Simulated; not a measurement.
The relaxed structure here is a generated cell of Bi: the first start was made by placing the elements on the sites of a structure type, and the end was not matched to a known phase here, so it may be hypothetical. Known forms of Bi include space group No. 166.

A relaxed structure of Bi. Computed with PBE (plane waves to 420 eV, PAW, scalar-relativistic).

```xyz
2
Lattice="0.0000 3.6444 3.6444 3.6444 0.0000 3.6444 3.6444 3.6444 0.0000" Properties=species:S:1:pos:R:3 pbc="T T T"
Bi     5.4666     5.4666     5.4666
Bi     3.6444     3.6444     3.6444
```

Determine the symmetry and give the standard cell with its independent sites.

Space group Fd-3m, origin choice 1 (No. 227); a = b = c = 7.289 Å, α = β = γ = 90.00°

```json
[
 {"atom": "Bi", "site": "8a", "symmetry": "-43m", "x": "0.0000", "y": "0.0000", "z": "0.0000"}
]
```

This is the diamond type.

Give the shortest distances between elements (the closest pairs, up to four, under 3.6 Å).

Bi–Bi 3.16 Å.

```json
{
  "volume_per_atom": "48.40 Å³",
  "density": "7.17 g/cm³",
  "band_gap": "no gap (metallic)",
  "Density of states at the Fermi level": "about 0.62 states/eV/atom (0.05 eV Fermi–Dirac broadening, 11×11×11 k-mesh)"
}
```

No spin polarisation in the result.

The run could not lose the symmetry of its start, so the end can be a saddle point.

All atoms sit on sites fixed by symmetry, so only the cell could relax.
